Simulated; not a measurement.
Given:

VN in space group P-6m2 (No. 187; V on 1e, N on 1d), a = b = 2.7102 Å, c = 2.6215 Å, α = β = 90.00°, γ = 120.00°.

This is the PBEsol-relaxed structure.

All from PBEsol in a plane-wave PAW code, unless another level is named. Give the electronic character.

metallic (no gap).

Give the formation energy from the elements (no fitted shifts).

-1.37 eV/atom.

Give the density of states at the Fermi level.

0.13 states/eV per atom (mean over ±0.08 eV).

The first step of the workflow began from a Materials Project structure, measured or hypothetical; the Crystallography Open Database copy checked does not list it. It is not the phase usual at ambient conditions (space group No. 225). Symmetry was held in the PBEsol relaxation; whether a distortion lowers the energy is not shown. No spin polarisation was allowed. The references are the lowest solids computed at this level, not always the standard phases (solids in place of the gases).

Potentials: the later of the program's two PAW sets.
